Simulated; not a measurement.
Phonons of a relaxed structure of CdS by density-functional perturbation theory (low response-accuracy setting, no LO–TO term) at Γ and zone-boundary points with q components 0 or ½ of the primitive reciprocal vectors. Method: PBE (plane waves to 420 eV, PAW, scalar-relativistic). Γ-centred k-mesh 8×8×2, Fermi–Dirac smearing 0.05 eV. The values are rounded to 5 cm⁻¹; in metals and narrow-gap cells they move by 10 % and more with mesh and smearing.

```
CELL_PARAMETERS angstrom
      4.19361     0.00000     0.00000
     -2.09680     3.63177     0.00000
      0.00000     0.00000    13.67474
ATOMIC_POSITIONS crystal
  Cd 0.00000 0.00000 0.99959
  Cd 0.00000 0.00000 0.49959
  Cd 0.33333 0.66667 0.24978
  Cd 0.66667 0.33333 0.74978
  S  0.00000 0.00000 0.18742
  S  0.00000 0.00000 0.68742
  S  0.33333 0.66667 0.43759
  S  0.66667 0.33333 0.93759
```

Space group P6₃mc (No. 186), AFLOW prototype AB_hP8_186_ab_ab (B5, as in SiC).

```
q                                                                               wavenumbers (cm⁻¹; i marks imaginary)
-----------  --------------------------------------------------------------------------------------------------------
Γ                                      0 (×3), 35 (×4), 45 (×2), 95 (×2), 130, 215 (×3), 225 (×4), 235 (×2), 280 (×3)
M (½, 0, 0)  45 (×2), 50 (×3), 55, 65 (×2), 125 (×2), 135, 140, 235 (×2), 245 (×3), 255 (×2), 260, 270, 275 (×2), 280
A (0, 0, ½)                                         20 (×4), 40 (×4), 50 (×2), 120 (×2), 220 (×4), 230 (×4), 280 (×4)
L (½, 0, ½)           45 (×2), 55 (×4), 60 (×2), 125 (×2), 135 (×2), 240 (×4), 250 (×2), 255 (×2), 270 (×2), 280 (×2)
```

No instability shows at these points (nothing beyond 15i cm⁻¹, the threshold used here). Other wavevectors were not sampled, so this does not prove stability.

No spin polarisation in the result.

The first start was generated by placing the elements on the sites of a structure type. It is the 4H stacking, a hypothetical polytype here. The common wurtzite form of CdS has the same space group, P6₃mc (No. 186), but is another stacking (2H), with half as many atoms in the cell.
